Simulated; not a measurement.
GeO2:
```
CELL_PARAMETERS angstrom
      4.42833     0.00000     0.00000
      0.00000     4.42833     0.00000
      0.00000     0.00000     2.88437
ATOMIC_POSITIONS crystal
  Ge 0.50000 0.50000 0.50000
  Ge 0.00000 0.00000 0.00000
  O  0.69370 0.69370 0.00000
  O  0.30630 0.30630 0.00000
  O  0.80630 0.19370 0.50000
  O  0.19370 0.80630 0.50000
```

Relaxed with PBEsol. Independent-particle spectrum: no excitons, no local fields, no scissors shift; 0.1 eV broadening; ε₁ of the summed bands alone.

**Question.** Tabulate the dielectric function from DFT-PBEsol with PAW potentials.

**Answer.** 

| E (eV) | ε₁ xx | ε₂ xx | ε₁ zz | ε₂ zz |
|---|---|---|---|---|
| 0.0 | 4.27 | 0.00 | 4.61 | 0.00 |
| 0.3 | 4.28 | 0.00 | 4.61 | 0.00 |
| 0.6 | 4.30 | 0.00 | 4.62 | 0.00 |
| 0.9 | 4.33 | 0.00 | 4.65 | 0.00 |
| 1.2 | 4.38 | 0.00 | 4.68 | 0.00 |
| 1.5 | 4.46 | 0.00 | 4.73 | 0.00 |
| 1.8 | 4.57 | 0.01 | 4.79 | 0.00 |
| 2.1 | 4.75 | 0.02 | 4.87 | 0.00 |
| 2.4 | 5.20 | 0.23 | 4.97 | 0.00 |
| 2.7 | 5.04 | 0.77 | 5.11 | 0.01 |
| 3.0 | 4.84 | 0.94 | 5.28 | 0.05 |
| 3.3 | 4.70 | 1.00 | 5.48 | 0.12 |
| 3.6 | 4.61 | 1.03 | 5.76 | 0.22 |
| 3.9 | 4.57 | 1.03 | 6.06 | 0.49 |
| 4.2 | 4.57 | 1.03 | 6.20 | 1.05 |
| 4.5 | 4.61 | 1.03 | 6.05 | 1.37 |
| 4.8 | 4.71 | 1.02 | 5.94 | 1.57 |
| 5.1 | 4.88 | 1.07 | 5.88 | 1.72 |
| 5.4 | 5.07 | 1.17 | 5.86 | 1.85 |
| 5.7 | 5.49 | 1.32 | 5.91 | 1.97 |
| 6.0 | 5.64 | 2.31 | 6.04 | 2.18 |
| 6.3 | 4.75 | 2.71 | 6.06 | 2.54 |
| 6.6 | 4.83 | 2.28 | 6.11 | 2.91 |
| 6.9 | 5.12 | 2.30 | 5.75 | 3.27 |
| 7.2 | 5.50 | 3.14 | 5.54 | 3.27 |
| 7.5 | 5.09 | 3.71 | 5.57 | 3.23 |
| 7.8 | 4.74 | 4.88 | 5.82 | 3.36 |
| 8.1 | 2.55 | 4.56 | 6.03 | 3.64 |
| 8.4 | 2.27 | 3.48 | 6.71 | 4.28 |
| 8.7 | 2.69 | 2.72 | 6.77 | 5.09 |
| 9.0 | 3.16 | 2.46 | 6.10 | 6.28 |
| 9.3 | 3.62 | 2.55 | 5.89 | 7.57 |
| 9.6 | 4.72 | 2.99 | 4.41 | 8.36 |
| 9.9 | 4.27 | 4.20 | 3.10 | 8.62 |
| 10.2 | 3.27 | 5.05 | 1.21 | 9.62 |
| 10.5 | 2.94 | 4.15 | -0.68 | 7.56 |
| 10.8 | 3.08 | 4.92 | -0.71 | 6.00 |
| 11.1 | 1.87 | 5.67 | -1.09 | 5.90 |
| 11.4 | 0.67 | 4.66 | -1.18 | 4.50 |
| 11.7 | 0.88 | 3.80 | -1.01 | 4.34 |
| 12.0 | 1.12 | 3.85 | -0.85 | 3.67 |

With all bands, ε∞ without local fields is 4.47 (xx = yy), 4.79 (zz). DFPT, with local fields, gives 4.37 (xx = yy), 4.67 (zz).

Space group P4_2/mnm (rutile). The cell was relaxed with PBEsol under the symmetry of its start; phonons on a q-mesh show no instability. Spin–orbit coupling is left out wherever it is not named.

Potentials: the earlier of the program's two PAW sets. The files were generated under PBE; for other functionals the program regenerates the frozen cores, and for LDA and PBEsol the local potential too.
